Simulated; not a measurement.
Simulated powder pattern, Cu Kα1, λ = 1.54056 Å (kinematic, ideal powder, no thermal factors, no anomalous dispersion; the 30 strongest lines at most, above 1 %, up to 2θ = 90°):

```json
[
 {"2θ (°)": "24.87", "I/Imax (%)": "100"},
 {"2θ (°)": "28.79", "I/Imax (%)": "3.2"},
 {"2θ (°)": "41.17", "I/Imax (%)": "75"},
 {"2θ (°)": "48.70", "I/Imax (%)": "47"},
 {"2θ (°)": "59.64", "I/Imax (%)": "12"},
 {"2θ (°)": "65.62", "I/Imax (%)": "19"},
 {"2θ (°)": "75.04", "I/Imax (%)": "24"},
 {"2θ (°)": "80.47", "I/Imax (%)": "14"},
 {"2θ (°)": "89.37", "I/Imax (%)": "8.0"}
]
```

The pattern belongs to a structure relaxed with plane-wave PAW PBE.

**Question.** Which of these materials gives this?
A) BeS, zinc blende
B) Ge, diamond
C) Hf, hcp (Mg type)
D) CdSe, zinc blende

**Answer.** D, CdSe, zinc blende

**Question.** Give the lattice parameters.

**Answer.** a = 6.196 Å.

Space group F-43m (zinc blende). The cell was relaxed with PBE under the symmetry of its start; phonons on a q-mesh show no instability.

Potentials: the later of the program's two PAW sets.
